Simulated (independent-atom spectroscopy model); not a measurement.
**X-ray fluorescence of Ba₂LiNi₂O₆**

Material: Ba₂LiNi₂O₆, density 5.597 g/cm³ (from a DFT-relaxed cell). Calculated with the Sherman equation for a thick sample under monochromatic light: primary fluorescence only, ideal detector. Only a fixed set of main lines is modelled (Kα, Kβ; from Sc Lℓ, Lη, Lα, Lβ1-4,6,15, Lγ1-3; from Gd Mα and Mβ, which are rough), and Siegbahn partners within 80 eV are merged at their weighted mean. Lines under 1 keV or 0.3 % are left out.

Conditions: 8.048 keV photons, incidence 30°, take-off 60° from the surface.

```csv
energy (keV),assignment,relative intensity,depth (μm)
3.954,Ba Lℓ,3.3,2.3
4.331,Ba Lη,1.5,2.5
4.465,"Ba Lα1,2",100.0,2.6
4.827,Ba Lβ1,59.2,2.9
4.897,"Ba Lβ3,4",19.7,2.9
4.994,Ba Lβ6,0.97,2.9
5.157,"Ba Lβ2,15",18.2,3.0
5.531,Ba Lγ1,7.7,2.3
5.804,"Ba Lγ2,3",3.3,2.1
```

The depth is the 1/e sampling depth of each line in this geometry.

No peak is listed for Li, Ni, O: its lines are not excited, lie outside the range or fall under the cut.
